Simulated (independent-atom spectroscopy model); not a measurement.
**Photoelectron survey of SrCaB₅H₂ClO₁₀**

Material: SrCaB₅H₂ClO₁₀, density 2.884 g/cm³ (from a DFT-relaxed cell). Simulated without chemical shifts from Dirac-Slater cross sections, dipole angular factors and TPP-2M paths; analyser transmission is flat. The TPP-2M gap parameter is set to 0, which shortens the paths if the solid is an insulator. At this photon energy non-dipole terms are ignored and TPP-2M is extrapolated. Listed are full shells bound by more than 14 eV, with kinetic energy above 150 eV and area above 1 % of the strongest (a doublet is listed only if both partners pass the cuts on binding and kinetic energy, and then whole if its stronger partner passes 1 %); Auger lines and the 2s levels of N, O and F are left out, and shallow levels are bands in real solids.

Input settings:

```yaml
task: "xps"
elements: ["Sr", "Ca", "B", "H", "Cl", "O"]
counts: [1, 1, 5, 2, 1, 10]
density: 2.884   # g/cm^3
photon_energy: 9251.7   # eV
source_analyser_angle: 54.7   # deg
valence_electrons: 88
tpp_gap_parameter: 0.0   # eV
```

Conditions: photon energy 9251.7 eV, 54.7° between source and analyser.

Peaks as binding energy (eV) (assignment, relative intensity): 20.1 (Sr 4p3/2, 1.4), 21.6 (Sr 4p1/2, 0.77), 38.9 (Sr 4s, 2.2), 44.3 (Ca 3s, 1.5), 134.2 (Sr 3d5/2, 1.1), 136.0 (Sr 3d3/2, 0.80), 188.0 (B 1s, 2.5), 270.0 (Sr 3p3/2, 11.4), 270.0 (Cl 2s, 5.9), 280.3 (Sr 3p1/2, 6.4), 346.2 (Ca 2p3/2, 2.4), 349.7 (Ca 2p1/2, 1.3), 358.7 (Sr 3s, 14.9), 438.4 (Ca 2s, 10.9), 532.0 (O 1s, 39.6), 1940.0 (Sr 2p3/2, 64.9), 2007.0 (Sr 2p1/2, 36.3), 2216.0 (Sr 2s, 72.7), 2822.0 (Cl 1s, 65.6), 4038.5 (Ca 1s, 100.0).

No peak is listed for H: its lines are not excited, lie outside the range or fall under the cut.
